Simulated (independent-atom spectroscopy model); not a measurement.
**X-ray reflectivity of Ru / SiO₂**

Calculated: specular X-ray reflectivity by Parratt recursion with Névot-Croce roughness and Henke factors; no beam divergence or background; θ is the grazing angle of incidence, not 2θ. Photon energy 8047.8 eV; layers from the top.

```csv
layer,density (g/cm³),thickness (nm),roughness of its top (nm)
Ru,10.74,1.92,0.2
SiO₂,2.2,substrate,0.18
```

```csv
θ (°),log₁₀ R
0.1,-0.02
0.15,-0.03
0.2,-0.06
0.25,-0.48
0.3,-0.72
0.35,-0.89
0.4,-1.03
0.45,-1.15
0.5,-1.26
0.55,-1.37
0.6,-1.46
0.65,-1.55
0.7,-1.64
0.75,-1.72
0.8,-1.80
0.85,-1.88
0.9,-1.96
0.95,-2.03
1,-2.11
1.05,-2.19
1.1,-2.26
1.15,-2.34
1.2,-2.42
1.25,-2.50
1.3,-2.58
1.35,-2.66
1.4,-2.74
1.45,-2.83
1.5,-2.92
1.55,-3.01
1.6,-3.10
1.65,-3.20
1.7,-3.30
1.75,-3.41
1.8,-3.53
1.85,-3.65
1.9,-3.78
1.95,-3.92
2,-4.07
2.05,-4.23
```

The reflectivity stays below one half from 0.25° on. Away from its ends the grid shows no minima deeper than 0.02 in log₁₀ R, and log₁₀ R is -4.2 at 2.05°.
